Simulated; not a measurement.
**A decomposition energy, worked out: MgSiSb2**

These are results of DFT PBE, scalar-relativistic, plane waves, PAW, not measurements. All cells share a 420 eV cutoff and Γ-centred k meshes spaced at most about 0.3 Å⁻¹ (about 0.25 or finer for metals, 2π included). No spin polarisation.

The zero of energy is the elements' standard structures at the same level; no fitted shifts are applied.

These are static total energies at zero pressure. These runs have no spin–orbit coupling, which can matter for Sb.

A trial structure of MgSiSb2 (reached from: CeFeSb2 type (P4/nmm); relaxed: space group P4/nmm (No. 129), a = 4.486 Å, c = 9.654 Å) has a formation energy of 0.181 eV/atom. At its composition the lowest mixture among the elements and 15 reference phases computed alike (others may be missing) consists of these:

| phase | source | ΔE_f (eV/atom) |
| --- | --- | --- |
| Si (solid) | element | -0.001 |
| Sb (solid) | element | -0.002 |
| Mg3Sb2 (Ia-3) | Materials Project | -0.386 |

The lowest database cells of Si (-0.001) and Sb (-0.002) lie slightly below the reference, hence the non-zero entries.

Q: Write the balanced decomposition and find its energy per atom, per formula unit and per mole of formula units.

A: Balancing Mg, Si and Sb gives 3 MgSiSb2 → 3 Si + 4 Sb + Mg3Sb2. The left side holds 12 atoms, and the products take 3/12 (Si), 4/12 (Sb) and 5/12 (Mg3Sb2) of them. The mixture therefore lies at 3/12 × (-0.001) + 4/12 × (-0.002) + 5/12 × (-0.386) = -0.162 eV/atom. The reaction energy is -0.162 − (0.181) = -0.343 eV/atom. Times 4 atoms that is -1.372 eV per MgSiSb2, and times 96.485 it is -132 kJ per mole of MgSiSb2. Decomposition is downhill, so the trial structure is unstable against this mixture.
